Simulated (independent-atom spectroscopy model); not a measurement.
**X-ray reflectivity of SiO₂ / ZrO₂ / Si**

Model calculation of the specular X-ray reflectivity by Parratt recursion with Névot-Croce roughness and Henke factors; no beam divergence or background; θ is the grazing angle of incidence, not 2θ. Photon energy 6930.3 eV; layers from the top.

```
layer  density (g/cm³)  thickness (nm)  roughness of its top (nm)
 SiO₂             1.88            6.43                       0.55
 ZrO₂             4.87            9.83                       0.17
   Si             2.33       substrate                       0.21
```

(θ (°), log₁₀ R): (0.100, -0.01), (0.150, -0.01), (0.200, -0.02), (0.250, -0.04), (0.300, -0.17), (0.350, -0.42), (0.400, -0.85), (0.450, -1.37), (0.500, -1.77), (0.550, -2.05), (0.600, -2.49), (0.650, -3.23), (0.700, -2.87), (0.750, -2.46), (0.800, -2.32), (0.850, -2.36), (0.900, -2.54), (0.950, -2.88), (1.000, -3.46), (1.050, -4.53), (1.100, -4.28), (1.150, -3.92), (1.200, -3.89), (1.250, -3.89), (1.300, -3.76), (1.350, -3.62), (1.400, -3.56), (1.450, -3.62), (1.500, -3.83), (1.550, -4.22), (1.600, -4.68), (1.650, -4.46), (1.700, -4.14), (1.750, -4.00), (1.800, -4.01), (1.850, -4.12), (1.900, -4.32), (1.950, -4.56), (2.000, -4.83), (2.050, -5.16)

The reflectivity stays below one half from 0.35° on. Away from its ends the grid shows 3 minima deeper than 0.02 in log₁₀ R, and log₁₀ R is -5.2 at 2.05°.
